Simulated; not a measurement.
Question: Monolayer CrGeN4Si (Janus MA2Z4-type with Cr in trigonal prisms of N, Ge on the upper side and Si on the lower, P3m1 in the vacuum cell, 7 atoms) is relaxed with PBE in a plane-wave PAW code. What in-plane lattice and thickness result?

Answer: a = 2.902 Å; 7.10 Å between the outermost nuclei.

Band gap: 0.28 eV (indirect). Valence-band maximum: at Γ. Conduction-band minimum: at K. Ionisation potential (Kohn–Sham): 5.94 from the upper (Ge-side), 5.24 eV from the lower (Si-side) vacuum level. Electron affinity (Kohn–Sham): 5.66 from the upper, 4.96 eV from the lower vacuum level. Electron effective mass, in the valley at K: 0.82 mₑ. Hole effective mass, in the valley at Γ: 4.3 mₑ. Step of the vacuum level across the layer: 0.70 eV.

The layer was typed in or built on a layer type; whether it exists free-standing was not checked. The PBE relaxation kept the symmetry of its start; its stability against distortions is not shown here. The workflow began spin-polarised and lost its moments. The cell computed holds one magnetic atom, so no antiferromagnetic order was within reach. Spin–orbit coupling is left out wherever it is not named.

Potentials: the later of the program's two PAW sets.
